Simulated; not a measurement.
Te2Mo in space group P2_1/c (No. 14; Mo on 4e, Te on 4e, Te on 4e), PBE (plane waves, PAW), all energies at zero smearing, with the estimated change up to a 700 eV cutoff added, with one set of potentials and settings (totals compare only within such a set). Cell of 12 atoms (4 Mo, 8 Te): -75661.915 eV.

| element | reference phase | E (eV/atom) |
|---|---|---|
| Mo | Im-3m, 1 atoms in the cell | -4956.0212 |
| Te | P3_221, 3 atoms in the cell | -6979.9590 |

Formation energy per atom, worked out: (-75661.915 − 4×(-4956.0212) − 8×(-6979.9590))/12 = 0.153 eV/atom (15 kJ per mol of atoms), at 0 K, without zero-point energy or fitted corrections.

A made-up cell: these elements were put on the sites of a structure type; neither database checked (COD, Materials Project) lists it. It is not the phase usual at ambient conditions (space group No. 194). The PBE relaxation kept the symmetry of its start; whether a distortion lowers the energy is not shown. No spin polarisation was allowed. The references are the lowest solids computed at this level, not always the standard phases. Spin–orbit coupling is left out wherever it is not named.

Potentials: the later of the program's two PAW sets.
